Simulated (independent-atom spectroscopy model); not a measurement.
**Angle-resolved photoemission from 1.7 nm Co on Si**

Calculated: angle-resolved photoelectron peak ratio of a uniform film on a substrate, with effective attenuation lengths from TPP-2M inelastic mean free paths (nominal band gaps) corrected for elastic scattering by the single-scattering albedo, Dirac-Hartree-Slater cross sections, magic-angle geometry in the dipole approximation. Angles are from the surface normal. Film Co (8.08 g/cm³) on Si (2.33 g/cm³), photon energy 9251.7 eV, peaks Co 1s (film) and Si 1s (substrate).

Attenuation lengths: 1.85 nm for the film peak in the film, 7.48 nm for the substrate peak in the film and 12.1 nm in the substrate.

The ratio is R = R∞·[1 − exp(−d/(L_f cos θ))]/exp(−d/(L_s cos θ)), with L_f and L_s the first two lengths and R∞ = 2.718 the ratio of the bulk signals, which holds the third.

```
emission angle (°)  film/substrate ratio
                 0                  2.05
                10                  2.07
                20                  2.16
                30                  2.31
                40                  2.55
                45                  2.72
                50                  2.94
                55                  3.22
```
